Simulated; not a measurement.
Te2Pd (R-3m), relaxed with PBE+D3(BJ) (plane waves, PAW): a = b = 3.908 Å, c = 17.013 Å, α = β = 90.00°, γ = 120.00°.

| Quantity | Value |
|---|---|
| ΔH_f (eV/atom) | -0.25 |
| B₀ by P(V) fit (GPa) | 41.3 |

The same phase is relaxed and computed with LDA in the same code. What are the cell and these values now?

a = 3.8886 Å, b = 3.8886 Å, c = 16.9035 Å, α = 90.00°, β = 90.00°, γ = 120.00°.

* **ΔH_f (eV/atom)**: -0.29
* **B₀ by P(V) fit (GPa)**: 41.2

Constructed cells (a structure type filled with these elements, in neither database checked): Te2Pd, R-3m (Pd on 3a, Te on 6c). Weakly bound layers, chains or molecules computed without a dispersion correction, so cells and soft constants are ill determined: Te2Pd, R-3m (Pd on 3a, Te on 6c) with LDA. All cells were relaxed under the symmetry of their starts (and spin orders); stability against distortions was not tested throughout. Rows with no word on spin ran without spin polarisation. Scalar-relativistic: spin–orbit coupling is off unless named, which matters more the heavier the elements.

Potentials: the earlier of the program's two PAW sets. The files were generated under PBE; for other functionals the program regenerates the frozen cores, and for LDA and PBEsol the local potential too.

The program is a plane-wave DFT code.

Formation energies count from the lowest solids of the elements computed at the same level, not from gases.
